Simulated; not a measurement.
An input:

Input:
```yaml
crystal:
  lattice:
    - [2.8657918095, 0.0, 0.0]
    - [0.0, 2.8657918095, 0.0]
    - [0.0, 0.0, 2.8657918095]
  atoms:
    - { symbol: Cr, position: [0.0, 0.0, 0.0], spin: 1.14 }
    - { symbol: Cr, position: [0.5, 0.5, 0.5], spin: -1.14 }
kpoints:
  mp_grid: { grid: [14, 14, 14] }
  band_path:
    path:
      - [[0.0, 0.0, 0.0], [0.0, 0.5, 0.0], [0.5, 0.5, 0.0], [0.0, 0.0, 0.0], [0.5, 0.5, 0.5], [0.0, 0.5, 0.0]]  # Γ-X-M-Γ-R-X
      - [[0.5, 0.5, 0.5], [0.5, 0.5, 0.0]]  # R-M
    npoints: 18
basis: { xc_grid: 2 }
hamiltonian:
  xc: pbe
  pseudopotentials: { paw: { folder: ./paw }, kind: paw }
magnetization: { spin_polarized: true }
scf:
  n_extra_bands: 10
  convergence: { dr2_threshold: 0.0000000001 }
  occupations: { method: gaussian, width: 0.1 }
checkpoint: { write: metal.run }
output:
  forces: true
  stress: true
  eigenvalues: true
  cutoff_correction: 700 eV
  dos:
    e_range: [-15.0, 12.0]
    de: 0.05
    nscf_kmesh: { grid: [22, 22, 22] }
    projected: { site_lists: { cell: [Cr] } }
```

Q: How many symmetry operations and irreducible k-points will the run report?

A: 48 operations, 120 of 2744 k-points.

Q: With a cutoff of 420 eV, how many plane waves at Γ?

A: 461.

It took roughly 11 core-seconds on shared server cores.

Space group Im-3m (bcc (W type)). Symmetry was held in the PBE relaxation, as lowered by the spin order. Magnetic state: antiferromagnetic, chosen from 3 collinear starts compared on coarse meshes (ties went to the first, and starts can fall back to one state), not a proven ground state. Textbook magnetic order: a spin-density-wave antiferromagnet. Point labels and valley counts follow the cell and symmetry of the run, lower than the named group.

Potentials: the earlier of the program's two PAW sets.

The program is a plane-wave DFT code.
